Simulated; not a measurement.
CaCd2Sb2:
```
CELL_PARAMETERS angstrom
      4.68143     0.00000     0.00000
     -2.34071     4.05424     0.00000
      0.00000     0.00000     7.62558
ATOMIC_POSITIONS crystal
  Ca 0.00000 0.00000 0.00000
  Cd 0.33333 0.66667 0.63005
  Cd 0.66667 0.33333 0.36995
  Sb 0.33333 0.66667 0.23811
  Sb 0.66667 0.33333 0.76189
```

r²SCAN in a plane-wave PAW code gives a gap of 0.52 eV without spin–orbit coupling, maximum at Γ, minimum on the Γ–A line, 36 % of the way from Γ.

Question: What happens when spin–orbit coupling is switched on?

Answer: The gap decreases by 0.21 eV, to 0.31 eV; maximum at Γ, minimum on the Γ–A line, 37 % of the way from Γ.

Space group P-3m1. The first step of the workflow began from a Materials Project structure, measured or hypothetical; the Crystallography Open Database files this formula in space group No. 164, but the cells were not matched. Whether it is the stable phase at ambient conditions was not checked. Symmetry was held in the r²SCAN relaxation; its stability against distortions is not shown here.

Potentials: the later of the program's two PAW sets.
